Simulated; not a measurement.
Input and command of a calculation (plane waves; scalar-relativistic PAW potentials unless the input names others):

```yaml
crystal:
  lattice:
    - [3.9429690362, 0.0, 0.0]
    - [-1.9714845181, 3.4147113517, 0.0]
    - [0.0, 0.0, 6.509993781]
  atoms:
    - { symbol: Si, position: [0.6666666667, 0.3333333333, 0.8746386442] }
    - { symbol: Si, position: [0.3333333333, 0.6666666667, 0.3746386442] }
    - { symbol: Ge, position: [0.6666666667, 0.3333333333, 0.5003603558] }
    - { symbol: Ge, position: [0.3333333333, 0.6666666667, 0.0003603558] }
basis:
  ecutwfc: 420
kpoints:
  mp_grid: { grid: [12, 12, 6] }
hamiltonian:
  xc: pbe
scf:
  occupations: { method: gaussian, width: 0.03 }
  mixing: { preconditioner: local_kerker }
output:
  forces: true
  eigenvalues: true
  stress: true
```

```bash
dft run input.yaml --threads 1 --pin off --max-ram 2560MiB --backend cpu --events-out ev --progress --plain --runs-dir out
```

Abridged log:
```
Pseudopotentials: kind: paw
Pseudopotential: Si, paw, valence charge 4, recommended cutoff 420 eV (normal)
Pseudopotential: Ge, paw, valence charge 14, recommended cutoff 420 eV (normal)
Functional definition: PBE
Crystal: 4 atoms, lattice volume = 87.651 Å³
Basis set: ecut = 420 eV, 1761 PW (Γ), exchange–correlation on 54×54×90 points (8 copies of the dense FFT grid, shifted against one another)
Bands: 22, of which v1, the nominal top of the filled ones, is band 18 counted from 1 (17 counted from 0)
Symmetry: 12 space group operations
Space group: P63mc (ITA 186), of the structure as read, at distance tolerance 4.4e-5 Å
k-points: 76 of 864 (time reversal used)
Initial density: superposition of atomic densities (neutral atoms: chi_scale 0, normalization atom), corrected by the library's trained network
Initial wavefunctions: pseudopotential atomic-orbital guess
Functional: x = pbe(κ = 0.804, μ = 0.21951497), c = pbe(β = 0.06672455)
SCF iter   1: F=—  HF=-9861.433400 eV  |F-HF|=—  |Δ(HF+E_count)|=         —  Δρ=1.17e-3  dr2=1.51e-3  ethr=1.77e-3  ⟨swp⟩=6.2  Hψ=8162  notcnv=0
SCF iter   2: F=—  HF=-9861.432580 eV  |F-HF|=—  |Δ(HF+E_count)|=   8.20e-4  Δρ=8.94e-4  dr2=6.85e-4  ethr=4.20e-6  ⟨swp⟩=2.0  Hψ=3660  notcnv=0
SCF iter   3: F=—  HF=-9861.432494 eV  |F-HF|=—  |Δ(HF+E_count)|=   8.57e-5  Δρ=3.55e-4  dr2=1.41e-4  ethr=1.90e-6  ⟨swp⟩=2.0  Hψ=2954  notcnv=0
SCF iter   4: F=—  HF=-9861.432497 eV  |F-HF|=—  |Δ(HF+E_count)|=   2.77e-6  Δρ=1.47e-4  dr2=8.14e-6  ethr=3.91e-7  ⟨swp⟩=2.0  Hψ=2280  notcnv=0
SCF iter   5: F=—  HF=-9861.432436 eV  |F-HF|=—  |Δ(HF+E_count)|=   6.11e-5  Δρ=4.56e-5  dr2=7.78e-7  ethr=2.26e-8  ⟨swp⟩=2.0  Hψ=2709  notcnv=0
SCF iter   6: F=-9861.432436 eV  HF=-9861.432436 eV  |F-HF|=3.78e-9  |Δ(HF+E_count)|=   2.07e-7  Δρ=2.52e-6  dr2=3.83e-9  ethr=2.78e-10  ⟨swp⟩=3.0  Hψ=6746  notcnv=0
SCF 1 converged in 6 iterations: F = -9861.432436 eV  dr2 = 3.83e-9
SCF converged after 6 iterations
Free energy (F): -9861.432436 eV
Harris-Foulkes:  -9861.432436 eV  (|F-HF|=3.78e-9)
Internal energy: -9861.432436 eV  (E = F + TS)
E sigma→0 (E₀):  -9861.432436 eV
Fermi energy:    7.539835 eV
--- Forces (eV/Å), atoms counted from 1 ---
  atom   1  Si     0.00000000     0.00000000    -0.00355967
  atom   2  Si     0.00000000     0.00000000    -0.00355967
  atom   3  Ge     0.00000000     0.00000000     0.00355454
  atom   4  Ge     0.00000000     0.00000000     0.00355454
--- Stress (GPa, compression-positive) ---
        0.016266       0.000000       0.000000
        0.000000       0.016266       0.000000
        0.000000       0.000000       0.048356
  P = ⅓ Tr σ = 0.0270 GPa (0.270 kbar)
```

Apart from outputs and empty bands, the input differs from a reference run on usual settings in scf.mixing.preconditioner: not typed → "local_kerker". The reference, at the same geometry, gave pressure 0.03 GPa, largest force 0.004 eV/Å, gap on the mesh 0.38 eV. This run converged in 6 SCF iterations (reference: 6) with an energy at zero smearing within 0.01 meV/atom of the reference's, pressure 0.03 GPa, largest force 0.004 eV/Å, gap on the mesh 0.38 eV.

Time: 3.6 s on 1 thread of AMD EPYC 9R45 96-Core Processor (Zen 5), with other jobs on the host, peak memory 0.42 GiB.